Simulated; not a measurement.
Input:

Input:
```yaml
crystal:
  lattice:
    - [-3.3386849742, 3.3386849742, 3.0117511877]
    - [3.3386849742, -3.3386849742, 3.0117511877]
    - [3.3386849742, 3.3386849742, -3.0117511877]
  atoms:
    - { symbol: Zr, position: [0.0, 0.0, 0.0] }
    - { symbol: Zr, position: [0.75, 0.25, 0.5] }
    - { symbol: Si, position: [0.5, 0.5, 0.0] }
    - { symbol: Si, position: [0.25, 0.75, 0.5] }
    - { symbol: O, position: [0.1359060253, 0.319667449, 0.8162385764] }
    - { symbol: O, position: [0.069667449, 0.7534288726, 0.6837614236] }
    - { symbol: O, position: [0.5034288726, 0.319667449, 0.1837614236] }
    - { symbol: O, position: [0.069667449, 0.3859060254, 0.3162385764] }
    - { symbol: O, position: [0.6140939747, 0.930332551, 0.6837614236] }
    - { symbol: O, position: [0.680332551, 0.8640939747, 0.1837614236] }
    - { symbol: O, position: [0.2465711274, 0.930332551, 0.3162385764] }
    - { symbol: O, position: [0.680332551, 0.4965711274, 0.8162385764] }
kpoints:
  mp_grid: { grid: [5, 5, 5] }
  band_path:
    path:
      - [[0.0, 0.0, 0.0], [0.0, 0.0, 0.5], [-0.5, 0.5, 0.5], [0.0, 0.0, 0.0], [0.4534357639, 0.4534357639, -0.4534357639]]  # Γ-X-M-Γ-Z
      - [[-0.4534357639, 0.5465642361, 0.4534357639], [-0.5, 0.5, 0.5]]  # Z_0-M
      - [[0.0, 0.0, 0.5], [0.25, 0.25, 0.25], [0.0, 0.5, 0.0], [0.0, 0.0, 0.0]]  # X-P-N-Γ
      - [VBM, CBM]
    npoints: 9
basis: { xc_grid: 2 }
hamiltonian:
  xc: pbe
  pseudopotentials: { kind: paw }
magnetization: { noncollinear: true, spin_orbit: true }
scf:
  n_extra_bands: 24
  convergence: { dr2_threshold: 0.0000000001 }
  occupations: { method: gaussian, width: 0.01 }
checkpoint: { write: soc.run }
output: { eigenvalues: true }
```

Output (shortened):

```
Pseudopotential: Zr, paw_fr, valence charge 12
Pseudopotential: Si, paw_fr, valence charge 4
Pseudopotential: O, paw_fr, valence charge 6
Functional definition: PBE
non-collinear run that drives no moment, with spin-orbit …
Crystal: 12 atoms, lattice volume = 134.286 Å³
Basis set: ecut = 420 eV, 2595 PW (Γ), exchange–correlation on 80×80×80 points (8 copies of the dense FFT grid, shifted against one another)
Bands: 104, of which v1, the nominal top of the filled ones, is band 80 counted from 1 (79 counted from 0)
Symmetry: 16 space group operations + 16 with time reversal
k-points: 18 of 125
Projection manifold: j_resolved (fully-relativistic pseudo-atomic orbitals)
SCF iter   1: F=—  HF=-14201.165073 eV  |F-HF|=—  |Δ(HF+E_count)|=         —  Δρ=8.53e-2  dr2=1.15e1  dr2_m=0.00e0 (ungated)  ethr=3.10e-3  |M|=0.00e0 ∫|m|=0.00e0 μB  |m|>n=0.0e0 m-floor=0.0e0 τ_xc=0.0e0  β_m=0.30  ⟨swp⟩=6.0  Hψ=4469  notcnv=0  defer=46
preconditioner: auto → Resta (q_TF=auto, 2.503 Å⁻¹)
spin=Noncollinear: Resta preconditioning applied to the charge; magnetization (m_x, m_y, m_z) channels mix plain (no charge-response kernel on spin).
SCF iter   2: F=—  HF=-14199.059342 eV  |F-HF|=—  |Δ(HF+E_count)|=    2.11e0  Δρ=5.04e-2  dr2=4.28e0  dr2_m=0.00e0 (ungated)  ethr=3.10e-3  |M|=0.00e0 ∫|m|=0.00e0 μB  |m|>n=0.0e0 m-floor=0.0e0 τ_xc=0.0e0  β_m=0.48  ⟨swp⟩=2.0  Hψ=1553  notcnv=0  defer=328
SCF iter   3: F=—  HF=-14198.151199 eV  |F-HF|=—  |Δ(HF+E_count)|=   9.08e-1  Δρ=1.86e-2  dr2=3.95e-1  dr2_m=0.00e0 (ungated)  ethr=3.10e-3  |M|=0.00e0 ∫|m|=0.00e0 μB  |m|>n=0.0e0 m-floor=0.0e0 τ_xc=0.0e0  β_m=0.57  ⟨swp⟩=2.6  Hψ=1474  notcnv=0  defer=330
SCF iter   4: F=—  HF=-14198.149958 eV  |F-HF|=—  |Δ(HF+E_count)|=   1.24e-3  Δρ=5.78e-3  dr2=3.60e-2  dr2_m=0.00e0 (ungated)  ethr=4.94e-4  |M|=0.00e0 ∫|m|=0.00e0 μB  |m|>n=0.0e0 m-floor=0.0e0 τ_xc=0.0e0  β_m=0.78  ⟨swp⟩=2.1  Hψ=1272  notcnv=0  defer=334
SCF iter   5: F=—  HF=-14198.163345 eV  |F-HF|=—  |Δ(HF+E_count)|=   1.34e-2  Δρ=9.59e-4  dr2=1.18e-3  dr2_m=0.00e0 (ungated)  ethr=4.50e-5  |M|=0.00e0 ∫|m|=0.00e0 μB  |m|>n=0.0e0 m-floor=0.0e0 τ_xc=0.0e0  β_m=0.89  ⟨swp⟩=2.1  Hψ=1255  notcnv=0  defer=336
SCF iter   6: F=—  HF=-14198.164954 eV  |F-HF|=—  |Δ(HF+E_count)|=   1.61e-3  Δρ=1.66e-4  dr2=3.22e-5  dr2_m=0.00e0 (ungated)  ethr=1.48e-6  |M|=0.00e0 ∫|m|=0.00e0 μB  |m|>n=0.0e0 m-floor=0.0e0 τ_xc=0.0e0  β_m=0.94  ⟨swp⟩=2.0  Hψ=1425  notcnv=0  defer=336
SCF iter   7: F=—  HF=-14198.164983 eV  |F-HF|=—  |Δ(HF+E_count)|=   2.90e-5  Δρ=2.66e-5  dr2=7.30e-7  dr2_m=0.00e0 (ungated)  ethr=4.02e-8  |M|=0.00e0 ∫|m|=0.00e0 μB  |m|>n=0.0e0 m-floor=0.0e0 τ_xc=0.0e0  β_m=0.97  ⟨swp⟩=2.0  Hψ=1340  notcnv=0  defer=336
SCF iter   8: F=—  HF=-14198.165223 eV  |F-HF|=—  |Δ(HF+E_count)|=   2.40e-4  Δρ=5.18e-6  dr2=3.87e-8  dr2_m=0.00e0 (ungated)  ethr=9.13e-10  |M|=0.00e0 ∫|m|=0.00e0 μB  |m|>n=0.0e0 m-floor=0.0e0 τ_xc=0.0e0  β_m=0.99  ⟨swp⟩=2.0  Hψ=1407  notcnv=0  defer=336
SCF iter  11: F=-14198.165223 eV  HF=-14198.165223 eV  |F-HF|=0.00e0  |Δ(HF+E_count)|=  6.91e-11  Δρ=7.36e-8  dr2=5.53e-12  dr2_m=0.00e0 (ungated)  ethr=1.00e-12  |M|=0.00e0 ∫|m|=0.00e0 μB  |m|>n=0.0e0 m-floor=0.0e0 τ_xc=0.0e0  ⟨swp⟩=9.7  Hψ=3690  notcnv=0
SCF 1 converged in 11 iterations: F = -14198.165223 eV  dr2 = 5.53e-12
NSCF: frozen V_eff on 30 k-points
NSCF: frozen V_eff on 30 k-points
NSCF: frozen V_eff on 30 k-points
NSCF: frozen V_eff on 30 k-points
NSCF: frozen V_eff on 26 k-points
NSCF: frozen V_eff on 3 k-points
NSCF: frozen V_eff on 25 k-points
NSCF: frozen V_eff on 23 k-points
NSCF: frozen V_eff on 12 k-points
NSCF: frozen V_eff on 14 k-points
NSCF: frozen V_eff on 14 k-points
NSCF: frozen V_eff on 7 k-points
NSCF: frozen V_eff on 16 k-points
NSCF: frozen V_eff on 85 k-points
SCF converged after 11 iterations
Magnetization: |M| = 0.0000 μB,  M = (+0.0000, +0.0000, +0.0000) μB
Absolute magnetization: 0.0000 μB (∫|m|)
  site 0: m = (+0.0000, +0.0000, +0.0000) μB, |m| = 0.0000 μB  (R = 0.89 Å)
  site 1: m = (+0.0000, +0.0000, +0.0000) μB, |m| = 0.0000 μB  (R = 0.89 Å)
  site 2: m = (+0.0000, +0.0000, +0.0000) μB, |m| = 0.0000 μB  (R = 0.68 Å)
  site 3: m = (+0.0000, +0.0000, +0.0000) μB, |m| = 0.0000 μB  (R = 0.68 Å)
  site 4: m = (+0.0000, +0.0000, +0.0000) μB, |m| = 0.0000 μB  (R = 0.68 Å)
  site 5: m = (+0.0000, +0.0000, +0.0000) μB, |m| = 0.0000 μB  (R = 0.68 Å)
  site 6: m = (+0.0000, +0.0000, +0.0000) μB, |m| = 0.0000 μB  (R = 0.68 Å)
  site 7: m = (+0.0000, +0.0000, +0.0000) μB, |m| = 0.0000 μB  (R = 0.68 Å)
  site 8: m = (+0.0000, +0.0000, +0.0000) μB, |m| = 0.0000 μB  (R = 0.68 Å)
  site 9: m = (+0.0000, +0.0000, +0.0000) μB, |m| = 0.0000 μB  (R = 0.68 Å)
  site 10: m = (+0.0000, +0.0000, +0.0000) μB, |m| = 0.0000 μB  (R = 0.68 Å)
  site 11: m = (+0.0000, +0.0000, +0.0000) μB, |m| = 0.0000 μB  (R = 0.68 Å)
Free energy (F): -14198.165223 eV
Harris-Foulkes:  -14198.165223 eV  (|F-HF|=0.00e0)
Internal energy: -14198.165223 eV  (E = F + TS)
E sigma→0 (E₀):  -14198.165223 eV
Fermi energy:    10.029909 eV
--- Per-component energies (eV) ---
  E_band       = -291.990388
  E_kinetic    = 2173.204264
  E_local      = -4360.429998  (includes V_loc(G=0)·N_el)
  E_nonlocal   = 582.487733
  E_hartree    = 1501.559043
  E_xc         = -1031.564311
  E_vxc        = -1238.640414  (∫ρ·V_xc dr)
  E_paw        = -8200.469954  (= ΣΔE_a)
  E_vpaw       = -451.750130  (= ΣTr[D̂ρ^β])
  E_aug_tail   = 0.020004  (compensation charges beyond the density's cutoff)
  E_ewald      = -4862.972005
  E_smearing   =  0.000000  (= −TS)
  E_closure    =  0.000000  (closes the sum)
  Σ components = -14198.165223   (vs F -14198.165223, Δ=0.00e0)
  [band-id]    e_kinetic+e_local+e_nonlocal+2·e_hartree+e_vxc+e_vpaw+e_augmentation_tail = -291.990455   (vs E_band -291.990388, Δ=-6.71e-5)
--- Band table (eV; the first three rows and the last of 18) ---
  k-point 0: bands = ["-39.9967", "-39.9967", "-39.9721", "-39.9721", "-19.3412", "-19.3412", "-19.2128", "-19.2128", "-17.6989", "-17.6989", "-17.5874", "-17.5874", "-17.5253", "-17.5253", "-17.4168", "-17.4168", "-11.1232", "-11.1232", "-10.2772", …
  k-point 1: bands = ["-39.9944", "-39.9944", "-39.9745", "-39.9745", "-19.3302", "-19.3302", "-19.2265", "-19.2265", "-17.6851", "-17.6851", "-17.5950", "-17.5950", "-17.5202", "-17.5202", "-17.4322", "-17.4322", "-10.9906", "-10.9906", "-10.2827", …
  k-point 2: bands = ["-39.9882", "-39.9882", "-39.9806", "-39.9806", "-19.3002", "-19.3002", "-19.2606", "-19.2606", "-17.6523", "-17.6523", "-17.6176", "-17.6176", "-17.5016", "-17.5016", "-17.4674", "-17.4674", "-10.6684", "-10.6684", "-10.3771", …
  k-point 17: bands = ["-39.9856", "-39.9856", "-39.9832", "-39.9832", "-19.2888", "-19.2888", "-19.2762", "-19.2762", "-17.6736", "-17.6736", "-17.6087", "-17.6087", "-17.5051", "-17.5051", "-17.4433", "-17.4433", "-10.6850", "-10.6850", "-10.6007", …
```

Cost: around 14 core-minutes (rough) on shared cores.

Space group I4_1/amd. Symmetry was held in the PBE relaxation. No spin polarisation was allowed.

Potentials: the later of the program's two PAW sets.

The program is a plane-wave DFT code.
